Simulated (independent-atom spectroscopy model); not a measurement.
Calculated thin-foil intensities (RBEB ionisation, xraylib yields and rates) for an ideal detector. Only a fixed set of main lines is modelled (Kα, Kβ; from Sc Lℓ, Lη, Lα, Lβ1-4,6,15, Lγ1-3; from Gd Mα and Mβ, which are rough), and Siegbahn partners within 80 eV are merged at their weighted mean. Lines under 0.5 % are left out. Conditions: 120 keV beam, spectrum up to 10 keV.

Task: Every element of the compound shows at least one peak. Which elements are present, and in what ratio?

```csv
energy (keV),relative intensity
0.525,51.1
0.884,5.5
0.907,1.9
1.012,96.6
1.035,37.6
1.107,5.0
3.188,3.8
3.437,1.2
3.604,100.0
3.844,43.6
3.915,16.7
3.980,0.78
4.101,12.6
4.121,3.3
4.349,5.6
4.529,1.1
4.600,3.4
4.649,86.2
5.042,38.0
5.062,5.8
5.143,8.9
5.212,0.76
5.384,14.1
5.792,6.4
6.069,3.4
8.631,81.6
9.572,11.2
```

In this model the signal per atom, relative to the largest, is 0.511 for the peak at 0.525, 0.966 for the peak at 1.012, 1.00 for the peak at 3.604, 0.862 for the peak at 4.649.

Result: LaZnSbO. Assignments: 0.525 O Kα1,2, 0.884 Zn Lℓ, 0.907 Zn Lη, 1.012 Zn Lα1,2, 1.035 Zn Lβ1, 1.107 Zn Lβ3,4, 3.188 Sb Lℓ, 3.437 Sb Lη, 3.604 Sb Lα1,2, 3.844 Sb Lβ1, 3.915 Sb Lβ3,4, 3.980 Sb Lβ6, 4.101 Sb Lβ2,15, 4.121 La Lℓ, 4.349 Sb Lγ1, 4.529 La Lη, 4.600 Sb Lγ2,3, 4.649 La Lα1,2, 5.042 La Lβ1, 5.062 La Lβ4, 5.143 La Lβ3, 5.212 La Lβ6, 5.384 La Lβ2,15, 5.792 La Lγ1, 6.069 La Lγ2,3, 8.631 Zn Kα1,2, 9.572 Zn Kβ1,3. Intensity over signal per atom gives O 51.1/0.511 ≈ 100, Zn 96.6/0.966 ≈ 100, Sb 100.0/1.00 ≈ 100, La 86.2/0.862 ≈ 100, in the ratio 1 : 1 : 1 : 1.
